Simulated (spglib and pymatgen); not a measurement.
## InF3: one structure

The cell below is in an arbitrary setting: basis, origin, orientation and order of atoms are not standard.

```
CELL_PARAMETERS angstrom
      1.70192     1.61927     4.64392
     -2.75360    -7.43603     6.51811
      2.16772     1.75728    -7.23943
ATOMIC_POSITIONS crystal
  F  0.75602 0.67433 0.19878
  F  0.81889 0.38291 0.61594
  F  0.75602 0.02862 0.90736
  F  0.46460 0.02862 0.40736
  F  0.46460 0.38291 0.11594
  F  0.40173 0.67433 0.69878
  In 0.11031 0.52862 0.65736
  In 0.11031 0.52862 0.15736
```

Question: Reduce this cell to its standard setting and name the space group.

Answer: Trigonal, point group -3m, Pearson symbol hR8; the primitive cell holds 8 atoms. Sites, in one of the equivalent choices of origin:

Space group R-3c, hexagonal axes (No. 167); a = 5.2043 Å, b = 5.2043 Å, c = 14.7225 Å, α = 90.00°, β = 90.00°, γ = 120.00°

```json
[
 {"atom": "In", "site": "6b", "symmetry": "-3.", "x": "0.0000", "y": "0.0000", "z": "0.0000"},
 {"atom": "F", "site": "18e", "symmetry": ".2", "x": "0.3543", "y": "0.3543", "z": "0.7500"}
]
```

The structure is the DFT-relaxed one (GGA, GGA+U or r2SCAN) of Materials Project entry mp-6949. Analysis: spglib and pymatgen, 0.01 Å.
